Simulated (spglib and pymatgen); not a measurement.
## ZnS structure problem

A powder of ZnS is trigonal.

Simulated powder pattern, Cu Kα, λ = 1.54184 Å (kinematic, ideal powder, no thermal factors, no anomalous dispersion; the 18 strongest lines at most, above 1 %, up to 2θ = 90°):

```json
[
 {"2θ (°)": "27.47", "I/Imax (%)": "23"},
 {"2θ (°)": "27.80", "I/Imax (%)": "8.3"},
 {"2θ (°)": "28.22", "I/Imax (%)": "9.8"},
 {"2θ (°)": "28.65", "I/Imax (%)": "60"},
 {"2θ (°)": "28.72", "I/Imax (%)": "100"},
 {"2θ (°)": "29.30", "I/Imax (%)": "9.0"},
 {"2θ (°)": "30.68", "I/Imax (%)": "20"},
 {"2θ (°)": "33.26", "I/Imax (%)": "16"},
 {"2θ (°)": "47.71", "I/Imax (%)": "41"},
 {"2θ (°)": "47.79", "I/Imax (%)": "73"},
 {"2θ (°)": "52.04", "I/Imax (%)": "14"},
 {"2θ (°)": "56.60", "I/Imax (%)": "14"},
 {"2θ (°)": "56.67", "I/Imax (%)": "48"},
 {"2θ (°)": "56.71", "I/Imax (%)": "14"},
 {"2θ (°)": "69.83", "I/Imax (%)": "12"},
 {"2θ (°)": "77.25", "I/Imax (%)": "10"},
 {"2θ (°)": "89.05", "I/Imax (%)": "13"},
 {"2θ (°)": "89.11", "I/Imax (%)": "11"}
]
```

Problem. Index the lines and give the lattice centring and cell parameters.

Solution. Centring P, a = b = 3.8065 Å, c = 56.0803 Å, α = β = 90.00°, γ = 120.00°. Lines: 27.47° (0 1 -1 3)+(1 0 -1 3), 27.80° (1 0 -1 4)+(0 1 -1 4), 28.22° (1 0 -1 5)+(0 1 -1 5), 28.65° (0 0 0 18), 28.72° (0 1 -1 6)+(1 0 -1 6), 29.30° (0 1 -1 7)+(1 0 -1 7), 30.68° (1 0 -1 9)+(0 1 -1 9), 33.26° (1 0 -1 12)+(0 1 -1 12), 47.71° (0 1 -1 24)+(1 0 -1 24), 47.79° (1 1 -2 0), 52.04° (1 0 -1 27)+(0 1 -1 27), 56.60° (1 0 -1 30)+(0 1 -1 30), 56.67° (1 1 -2 18), 56.71° (2 0 -2 6)+(0 2 -2 6), 69.83° (2 0 -2 24)+(0 2 -2 24), 77.25° (1 2 -3 6)+(2 1 -3 6), 89.05° (1 2 -3 24)+(2 1 -3 24), 89.11° (3 0 -3 0). The structure behind the pattern has space group P3m1 (No. 156); the lines alone need not fix it.

The structure is the DFT-relaxed one (GGA, GGA+U or r2SCAN) of Materials Project entry mp-557026. Analysis: spglib and pymatgen, 0.01 Å.
